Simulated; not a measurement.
Ti2Cu:
```cif
data_CuTi2
_chemical_formula_sum 'Ti2 Cu1'
_space_group_name_H-M_alt 'P 1'
_space_group_IT_number 1
_cell_length_a 5.61284
_cell_length_b 5.61284
_cell_length_c 5.61284
_cell_angle_alpha 150.431
_cell_angle_beta 150.431
_cell_angle_gamma 42.309
loop_
_space_group_symop_operation_xyz
  'x, y, z'
loop_
_atom_site_label
_atom_site_type_symbol
_atom_site_fract_x
_atom_site_fract_y
_atom_site_fract_z
_atom_site_occupancy
Ti1 Ti 0.66128 0.66128 0.00000 1
Ti2 Ti 0.33872 0.33872 0.00000 1
Cu1 Cu 0.00000 0.00000 0.00000 1
```

Relaxed with LDA.

### Question
Which orbitals make up the states near the Fermi level in LDA (plane waves, PAW)?

### Answer
Within 0.5 eV of the Fermi level: Ti 3d 77 %, outside the projected shells 12 %. Projections are on Löwdin-orthogonalised atomic valence shells; empty p or d shells of many metals are not among them.

### Question
Tabulate the density of states.

### Answer
States/eV per cell of 3 atoms, in 0.25 eV bins, energy from the Fermi level.

```csv
E (eV),total,Ti 3d,Cu 3d,Ti 4s
-7.75,0.00,0.00,0.00,0.00
-7.50,0.09,0.00,0.00,0.04
-7.25,0.17,0.00,0.00,0.08
-7.00,0.24,0.00,0.00,0.11
-6.75,0.33,0.01,0.01,0.14
-6.50,0.36,0.01,0.01,0.15
-6.25,0.38,0.02,0.01,0.16
-6.00,0.40,0.03,0.01,0.16
-5.75,0.44,0.04,0.02,0.16
-5.50,0.49,0.05,0.04,0.16
-5.25,0.58,0.08,0.08,0.16
-5.00,0.90,0.15,0.23,0.19
-4.75,1.16,0.21,0.39,0.22
-4.50,2.13,0.30,1.23,0.33
-4.25,5.92,0.60,4.61,0.50
-4.00,10.35,1.19,8.48,0.36
-3.75,8.01,0.64,6.98,0.24
-3.50,8.29,0.46,7.63,0.09
-3.25,4.58,0.33,3.91,0.23
-3.00,1.87,0.31,1.15,0.31
-2.75,1.29,0.29,0.58,0.30
-2.50,1.28,0.52,0.32,0.32
-2.25,1.60,0.85,0.26,0.36
-2.00,2.72,1.46,0.59,0.38
-1.75,2.35,1.35,0.45,0.33
-1.50,1.86,1.44,0.19,0.12
-1.25,4.67,3.50,0.47,0.36
-1.00,4.64,3.77,0.27,0.19
-0.75,4.95,3.90,0.39,0.18
-0.50,2.09,1.56,0.14,0.09
-0.25,1.15,0.78,0.05,0.09
0.00,1.60,1.08,0.07,0.12
0.25,3.82,3.05,0.16,0.14
0.50,4.84,4.01,0.18,0.16
0.75,2.84,2.41,0.07,0.08
1.00,5.12,4.71,0.09,0.08
1.25,6.67,6.17,0.18,0.07
1.50,3.31,2.98,0.11,0.07
1.75,2.88,2.58,0.09,0.09
2.00,2.40,2.12,0.08,0.07
2.25,1.71,1.54,0.04,0.06
2.50,2.52,2.32,0.04,0.07
2.75,4.03,3.71,0.04,0.13
3.00,4.71,4.38,0.05,0.14
```

Space group I4/mmm (MoSi2 or CaC2 type). The first step of the workflow began from a Materials Project structure, measured or hypothetical; the Crystallography Open Database copy checked does not list it. Whether it is the stable phase at ambient conditions was not checked. The LDA relaxation kept the symmetry of its start; its stability against distortions is not shown here. No spin polarisation was allowed.

Potentials: the later of the program's two PAW sets.
